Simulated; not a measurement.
CeC2:
```yaml
crystal:
  lattice:
    - [-1.88371, 1.88371, 3.14871]
    - [1.88371, -1.88371, 3.14871]
    - [1.88371, 1.88371, -3.14871]
  atoms:
    - { symbol: Ce, position: [0.00000, 0.00000, 0.00000] }
    - { symbol: C, position: [0.39646, 0.39646, 0.00000] }
    - { symbol: C, position: [0.60354, 0.60354, 0.00000] }
```

Relaxed with r²SCAN. Special points in fractions of this cell's reciprocal vectors: Γ (0.000, 0.000, 0.000); X (0.000, 0.000, 0.500); P (0.250, 0.250, 0.250); N (0.000, 0.500, 0.000); M (0.500, 0.500, -0.500); S (0.339, 0.661, -0.339); S0 (-0.339, 0.339, 0.339); R (-0.179, 0.179, 0.500); G (0.500, 0.500, -0.179).

Question: List the band energies nearest the Fermi level at these points for DFT-r²SCAN with PAW potentials.

Answer: In eV from the Fermi level; about four levels below and three above (degenerate sets whole), none deeper than 8.9 eV; points with the same levels are listed once.

```csv
k,below,above
Γ,-3.39 -3.39 -0.37 -0.37,0.19 0.63 0.68
X,-3.92 -3.74 -3.15 -2.74,0.34 0.38 0.56
P,-3.76 -3.76 -2.36 -0.55 -0.55,0.36 0.36 0.58
N,-5.35 -4.98 -2.46 -0.07,0.14 0.26 0.49
M,-3.60 -3.60 -2.96 -0.76,0.48 0.51 0.53
S,-6.11 -5.02 -4.58 -3.43,0.14 0.23 0.32
R,-4.60 -3.84 -3.58 -1.13,0.27 0.42 0.53
```

Space group I4/mmm (MoSi2 or CaC2 type). The workflow started from an entry of the Crystallography Open Database (COD). Whether it is the stable phase at ambient conditions was not checked. The r²SCAN relaxation kept the symmetry of its start; whether a distortion lowers the energy is not shown. The workflow began spin-polarised and lost its moments, so these are the levels of a non-magnetic state with itinerant 4f electrons, which may not be the lowest. Real CeC2 has local 4f moments on Ce, and its measured cell (a = 3.875 Å, c = 6.477 Å in the conventional setting) is clearly larger than the relaxed one used here. The cell computed holds one magnetic atom, so no antiferromagnetic order was within reach. The 4f shell is in the valence. No Hubbard U is applied. Scalar-relativistic: spin–orbit coupling is off unless named, which matters more the heavier the elements.

Potentials: the later of the program's two PAW sets.
